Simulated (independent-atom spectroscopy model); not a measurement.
# X-ray reflectivity of Zr / CoSi₂ / Au / WSe₂ / Si

Simulated: specular X-ray reflectivity by Parratt recursion with Névot-Croce roughness and Henke factors; no beam divergence or background; θ is the grazing angle of incidence, not 2θ. Photon energy 8047.8 eV; layers from the top.

| layer | density (g/cm³) | thickness (nm) | roughness of its top (nm) |
| --- | --- | --- | --- |
| Zr | 6.01 | 41.8 | 0.8 |
| CoSi₂ | 4.4 | 45.5 | 0.24 |
| Au | 18.14 | 10.1 | 0.97 |
| WSe₂ | 8.01 | 31.3 | 0.35 |
| Si | 2.33 | substrate | 0.68 |

(θ (°), log₁₀ R): (0.060, -0.01), (0.070, -0.01), (0.080, -0.01), (0.090, -0.01), (0.100, -0.02), (0.110, -0.02), (0.120, -0.02), (0.130, -0.02), (0.140, -0.02), (0.150, -0.03), (0.160, -0.03), (0.170, -0.03), (0.180, -0.03), (0.190, -0.04), (0.200, -0.04), (0.210, -0.04), (0.220, -0.05), (0.230, -0.05), (0.240, -0.05), (0.250, -0.06), (0.260, -0.06), (0.270, -0.07), (0.280, -0.08), (0.290, -0.09), (0.300, -0.11), (0.310, -0.13), (0.320, -0.17), (0.330, -0.25), (0.340, -0.45), (0.350, -0.66), (0.360, -0.64), (0.370, -0.96), (0.380, -0.73), (0.390, -1.17), (0.400, -1.36), (0.410, -0.77), (0.420, -1.07), (0.430, -2.00), (0.440, -0.88), (0.450, -0.96)

The reflectivity stays below one half from 0.34° on. Away from its ends the grid shows 3 minima deeper than 0.02 in log₁₀ R, and log₁₀ R is -1.0 at 0.45°. Above the critical angle this step would barely resolve the fastest fringes.
